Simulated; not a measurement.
Sn (diamond) was relaxed and computed twice (plane waves, PAW), once with LDA and once with r²SCAN.

```
                                                                                                             run 1                                    run 2
------------------------------------  ----------------------------------------------------------------------------  ---------------------------------------
cell                                  a = 6.4737 Å, b = 6.4737 Å, c = 6.4737 Å, α = 90.00°, β = 90.00°, γ = 90.00°  a = b = c = 6.568 Å, α = β = γ = 90.00°
B₀ by P(V) fit (GPa)                                                                                          44.6                                     42.7
K_Hill (GPa)                                                                                                  44.7                                     42.7
G_Hill (GPa)                                                                                                  22.7                                     24.8
highest Γ mode, no LO–TO term (cm⁻¹)                                                                           185                                      187
Θ_D (K)                                                                                                        203                                      213
```

Problem. Which run used which functional?

Solution. Run 1 is LDA, run 2 is r²SCAN.

Not the usual ambient phase: Sn, diamond. All cells were relaxed under the symmetry of their starts (and spin orders); stability against distortions was not tested throughout. Spin–orbit coupling is left out wherever it is not named.

Potentials: the earlier of the program's two PAW sets. The files were generated under PBE; for other functionals the program regenerates the frozen cores, and for LDA and PBEsol the local potential too.

The program is a plane-wave DFT code.
